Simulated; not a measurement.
Theory: DFT PBE, scalar-relativistic, plane waves, PAW. Settings: cutoff 420 eV, Γ-centred meshes spaced at most about 0.3 Å⁻¹, and about 0.25 Å⁻¹ or finer for metals (2π included), Gaussian smearing. No spin polarisation.

Temperature and zero-point effects are left out.

Compare these two cells of CaScB2, each relaxed at this level.

1.

Space group R-3m:H (No. 166). a = 3.908 Å, b = 3.908 Å, c = 15.274 Å, α = 90.00°, β = 90.00°, γ = 120.00°
| atom | site | symmetry | x | y | z |
| --- | --- | --- | --- | --- | --- |
| Ca | 3a | -3m | 0.0000 | 0.0000 | 0.0000 |
| Sc | 3b | -3m | 0.6667 | 0.3333 | 0.8333 |
| B | 6c | 3m | 0.0000 | 0.0000 | 0.7957 |

2.

Space group P4/mmm (No. 123). a = 4.411 Å, b = 4.411 Å, c = 3.059 Å, α = 90.00°, β = 90.00°, γ = 90.00°
```
atom  site  symmetry       x       y       z
  Ca    1d     4/mmm  0.5000  0.5000  0.5000
  Sc    1b     4/mmm  0.0000  0.0000  0.5000
   B    2f      mmm.  0.0000  0.5000  0.0000
```

**Question.** Which would you expect to be lower, and how large is the difference?

**Answer.** Cell 1 is lower, by 76 meV/atom. Cell 1 has space group R-3m (No. 166), 16.8 Å³/atom and no gap on its mesh; cell 2 has space group P4/mmm (No. 123), 14.9 Å³/atom and no gap. Counting B atoms around Ca and Sc (those within 1.25 times the shortest such distance or 1.15 times the sum of covalent radii, 1.27 where that leaves under three), cell 1 has Ca 8, Sc 6 and cell 2 has Ca 8, Sc 8. The lower one is the more open, so pressure narrows the difference. Even the lower one lies +0.37 eV/atom against the reference forms of the elements (uncorrected), so neither is stable at this level. Both come from invented guesses.

Cells relaxed within their symmetry can be saddle points.
